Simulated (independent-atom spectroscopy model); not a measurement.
**K₂RbCoF₆: electron backscattering and penetration**

Material: K₂RbCoF₆, density 3.114 g/cm³ (from a DFT-relaxed cell). Monte Carlo simulation with 6000 electron tracks, free-atom Dirac elastic cross sections and the Joy-Luo stopping power; no straggling, secondaries or channelling.

Beam tilt 0° from the normal.

```csv
beam (keV),backscatter coefficient,mean exit energy / beam energy,depth holding 99 % of tracks (nm),median deposition depth (nm),radius holding 90 % of exits (nm)
5,0.23,0.66,290,99,160
20,0.22,0.66,2900,1000,1700
30,0.22,0.65,5900,2000,3400
```

Run: 1.9 s of CPU time on 1 thread of Intel(R) Xeon(R) Processor @ 2.60GHz (shared host), peak memory 0.87 GiB.
